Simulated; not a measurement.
CrGe2N4:
```xyz
7
Lattice="2.9640 0.0000 0.0000 -1.4820 2.5669 0.0000 0.0000 0.0000 41.0000" Properties=species:S:1:pos:R:3 pbc="T T F"
N      0.0000     1.7113    16.8439
Ge     1.4820     0.8556    17.4995
N      1.4820     0.8556    19.3772
Cr     0.0000     0.0000    20.5000
N      1.4820     0.8556    21.6228
Ge     1.4820     0.8556    23.5005
N      0.0000     1.7113    24.1561
```
The layer is periodic in x and y and isolated along z.

Relaxed with PBE.

Task: Decompose the optical modes at Γ and say which are infrared and Raman allowed.

Result: Point group -6m2: 3A1' + 3A2'' + 3E' + 3E''. Infrared: A2'', E'. Raman: A1', E', E''.

Task: Assign frequencies (DFPT, PBE (plane waves, PAW)).

Result: E'' 67, E' 128, A1' 190, A2'' 340, E'' 419, E' 524, A1' 537, A2'' 540, E'' 725, E' 725, A2'' 832, A1' 884 cm⁻¹.

Space group P-6m2 (MA2Z4 (prismatic core, outer Z over the empty site)-type). The layer was typed in or built on a layer type; whether it exists free-standing was not checked. The PBE relaxation kept the symmetry of its start; whether a distortion lowers the energy is not shown. The workflow began spin-polarised and lost its moments. The cell computed holds one magnetic atom, so no antiferromagnetic order was within reach.

Potentials: the later of the program's two PAW sets.
